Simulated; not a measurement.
PdS:
```
PdS
1.0
    6.51232     0.00000     0.00000
    0.00000     6.51232     0.00000
    0.00000     0.00000     6.66847
Pd S
8 8
Cartesian
  3.45474   4.83700   0.00000
  3.05758   1.67532   0.00000
  1.67532   3.45474   3.33424
  4.83700   3.05758   3.33424
  0.00000   0.00000   5.00135
  0.00000   0.00000   1.66712
  3.25616   0.00000   3.33424
  0.00000   3.25616   0.00000
  1.25930   2.00227   5.15025
  5.25301   4.51004   1.51822
  4.51004   1.25930   1.81601
  2.00227   5.25301   4.85246
  5.25301   4.51004   5.15025
  1.25930   2.00227   1.51822
  2.00227   5.25301   1.81601
  4.51004   1.25930   4.85246
```

Relaxed with PBE in a plane-wave PAW code. Indices refer to the conventional cell of P4_2/m, a = 6.5123 Å, b = 6.5123 Å, c = 6.6685 Å, α = 90.00°, β = 90.00°, γ = 90.00°.

**Question.** Simulate the powder diffraction pattern (Mo Kα, λ = 0.71073 Å; lines above 1 %) up to 2θ = 45°.

**Answer.** Simulated powder pattern, Mo Kα, λ = 0.71073 Å (kinematic, ideal powder, no thermal factors, no anomalous dispersion; the 30 strongest lines at most, above 1 %, up to 2θ = 45°):

```tsv
2θ (°)	d (Å)	I/Imax (%)	hkl
10.76	3.789	8.6	(111)
12.53	3.256	10	(200)
13.75	2.968	67	(102)
13.95	2.926	58	(201)
14.02	2.912	61	(120)+(210)
15.12	2.701	40	(112)
15.30	2.669	100	(121)+(211)
18.65	2.193	16	(122)+(212)
21.62	1.895	29	(222)
22.32	1.836	16	(203)
22.53	1.819	12	(302)
22.69	1.806	16	(320)+(230)
23.20	1.767	36	(123)+(213)
23.40	1.752	48	(312)+(132)
23.52	1.743	25	(231)+(321)
24.62	1.667	20	(004)
25.22	1.628	22	(400)
26.00	1.579	8.6	(140)+(410)
28.25	1.456	8.9	(240)+(420)
28.44	1.447	15	(124)+(214)
28.83	1.427	16	(412)+(142)
28.93	1.423	10	(421)+(241)
29.37	1.402	7.5	(233)+(323)
33.73	1.225	8.9	(324)+(234)
34.07	1.213	10	(502)+(432)
34.08	1.213	7.7	(125)+(215)
35.53	1.165	14	(404)
37.81	1.097	6.9	(244)+(424)
38.69	1.073	7.3	(235)+(325)
39.21	1.059	14	(352)+(532)
```

The workflow started from a Materials Project entry (that database holds measured and hypothetical structures alike); the Crystallography Open Database files this formula in space group No. 84, but the cells were not matched. Whether it is the stable phase at ambient conditions was not checked. Symmetry was held in the PBE relaxation; its stability against distortions is not shown here. No spin polarisation was allowed.

Potentials: the earlier of the program's two PAW sets.
